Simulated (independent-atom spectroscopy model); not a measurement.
Neutron scattering length density of Sc₃FeC₄

Material: Sc₃FeC₄, density 4.441 g/cm³ (from a cell in the Crystallography Open Database). Calculated from tabulated bound coherent scattering lengths (real part) and cross sections, with absorption scaled as 1/v; nuclear scattering only.

Input settings:

```yaml
task: "neutron"
elements: ["Sc", "Fe", "C"]
counts: [3, 1, 4]
density: 4.441   # g/cm^3
wavelength: 1.798   # A
hydrogen: "none present"
```

Wavelength 1.798 Å.

| Quantity | Value |
| --- | --- |
| Scattering length density | 8.10 × 10⁻⁶ Å⁻² |
| Critical q | 0.0202 Å⁻¹ |
| Absorption coefficient | 0.953 cm⁻¹ |
| Incoherent coefficient | 0.156 cm⁻¹ |
| N × coherent cross section (no crystal structure) | 1.01 cm⁻¹ |
| 1/e length, absorption and incoherent | 9.02 mm |
| X-ray scattering length density at Cu Kα (rₑNΣf₁, Henke) | 35.7 × 10⁻⁶ Å⁻² |
